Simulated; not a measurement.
A starting guess for CdS:

```yaml
crystal:
  lattice:
    - [3.55520, 0.00000, 0.00000]
    - [-1.77760, 3.07890, 0.00000]
    - [0.00000, 0.00000, 3.46970]
  atoms:
    - { symbol: Cd, position: [0.00000, 0.00000, 0.00000] }
    - { symbol: S, position: [0.66667, 0.33333, 0.50000] }
```

### Question
What pressure does PBEsol in a plane-wave PAW code find here?

### Answer
4.8 GPa.

### Question
Cell and atoms are relaxed under the start's symmetry. What changes?

### Answer
The volume grows by 6.8 % and the energy changes by -37 meV/atom; space group P-6m2. Structure at the end of this first relaxation, on a coarse k-mesh:
```yaml
crystal:
  lattice:
    - [3.71612, 0.00000, 0.00000]
    - [-1.85806, 3.21825, 0.00000]
    - [0.00000, 0.00000, 3.39027]
  atoms:
    - { symbol: Cd, position: [0.00000, 0.00000, 0.00000] }
    - { symbol: S, position: [0.66667, 0.33333, 0.50000] }
```

The cell is a constructed one: a structure type filled with these elements; neither database checked (COD, Materials Project) lists it. It is not the phase usual at ambient conditions (space group No. 186, 216). The PBEsol (later HSE06) relaxation kept the symmetry of its start; whether a distortion lowers the energy is not shown.

Potentials: the later of the program's two PAW sets.
